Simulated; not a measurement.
# CsKMg and its competing phases

Theory: DFT PBE, scalar-relativistic, plane waves, PAW. Settings: cutoff 420 eV, Γ-centred meshes spaced at most about 0.3 Å⁻¹, and about 0.25 Å⁻¹ or finer for metals (2π included), Gaussian smearing. No spin polarisation.

Formation energies are uncorrected and refer to the elements' standard structures at the same level.

All energies are static (0 K, no zero-point motion).

The competitors are the elements and 3 reference phases of this chemical system (from databases or known types: Cs3K, CsK2, CsK3), relaxed at the same level; other known phases may be missing.

The candidate was reached from: NdClO type (P4/nmm).

```cif
data_structure
_symmetry_space_group_name_H-M 'P4/nmm:1'
_symmetry_Int_Tables_number 129
_cell_length_a 6.4293
_cell_length_b 6.4293
_cell_length_c 9.7424
_cell_angle_alpha 90.000
_cell_angle_beta 90.000
_cell_angle_gamma 90.000
_cell_volume 402.71
loop_
_atom_site_label
_atom_site_type_symbol
_atom_site_symmetry_multiplicity
_atom_site_Wyckoff_symbol
_atom_site_fract_x
_atom_site_fract_y
_atom_site_fract_z
_atom_site_occupancy
K1 K 2 c 0.00000 0.50000 0.79244 1
Cs1 Cs 2 c 0.00000 0.50000 0.29164 1
Mg1 Mg 2 a 0.00000 0.00000 0.00000 1
```

Question: Is it stable, and against what?

Answer: Not stable. Its formation energy is 0.204 eV/atom. The lowest competing mixture at this composition is this:

```csv
phase,space group,source,share of atoms,ΔE_f (eV/atom)
Cs,-,element,0.1667,-0.0025
Mg,-,element,0.3333,-0.0019
CsK2,P6_3/mmc (No. 194),COD,0.5000,-0.005
```

The lowest database cells of Cs (-0.0025) and Mg (-0.0019) lie slightly below the reference, hence the non-zero entries.

The mixture lies at -0.004 eV/atom, and the candidate lies 0.21 eV/atom above it. The candidate matches no cell in the subsets of the Crystallography Open Database and the Materials Project at hand. A phase this far over the hull is unlikely to be made.
